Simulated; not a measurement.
FeS2 (pyrite type, space group Pa-3)

```
FeS2
1.0
    5.40399     0.00000     0.00000
    0.00000     5.40399     0.00000
    0.00000     0.00000     5.40399
Fe S
4 8
Cartesian
  0.00000   0.00000   0.00000
  2.70200   2.70200   0.00000
  0.00000   2.70200   2.70200
  2.70200   0.00000   2.70200
  2.08063   2.08063   2.08063
  4.78263   0.62136   3.32336
  3.32336   4.78263   0.62136
  0.62136   3.32336   4.78263
  3.32336   3.32336   3.32336
  0.62136   4.78263   2.08063
  2.08063   0.62136   4.78263
  4.78263   2.08063   0.62136
```

This relaxed cell (volume V₀) is scaled evenly in all directions, its shape held. The atoms relax within the cell's symmetry.

All values below come from r2SCAN (plane waves to 500 eV, PAW, scalar-relativistic). k mesh 5×5×5 (Γ-centred), Fermi-Dirac smearing 0.05 eV. E stands for the smeared free energy. Stress and pressure are positive under compression. FeS2 is run without spin polarisation. FeS2 was relaxed with its symmetry unable to fall. The PAW data are the program's earlier set. ΔE is measured from the relaxed starting cell.

```
V (Å³/atom)  ΔE (meV/atom)
-----------  -------------
11.047               228.9
11.573               117.7
12.099                48.0
12.625                11.1
13.151                 0.0
13.677                 9.4
14.203            withheld
14.729                73.3
15.255               121.5
```

**Question.** Fit a third-order Birch-Murnaghan form (E₀, V₀, B₀, B₀′ free) to the given rows and predict ΔE at V = 14.203.

**Answer.** Least squares on the 8 given rows: ΔE = E₀ + (9V₀B₀/16)·y²·[2 + (B₀′ − 4)y], y = (V₀/V)^(2/3) − 1, with V₀ = 13.152 Å³/atom, B₀ = 154.7 GPa (160.2 GPa = 1 eV/Å³; the term in eV is multiplied by 1000), B₀′ = 4.86, E₀ = 0.05 meV/atom; root-mean-square residual 0.08 meV/atom. At 14.203 the fit gives 34.9 meV/atom; the calculation gives 35.0 meV/atom, so the interpolation is off by -0.1 (-0.3 %). For the pressure the fit gives -9.9 GPa against the computed -9.9 GPa.

(Under strain, the slope of the energy per volume gives the stress and its curvature an elastic modulus.)
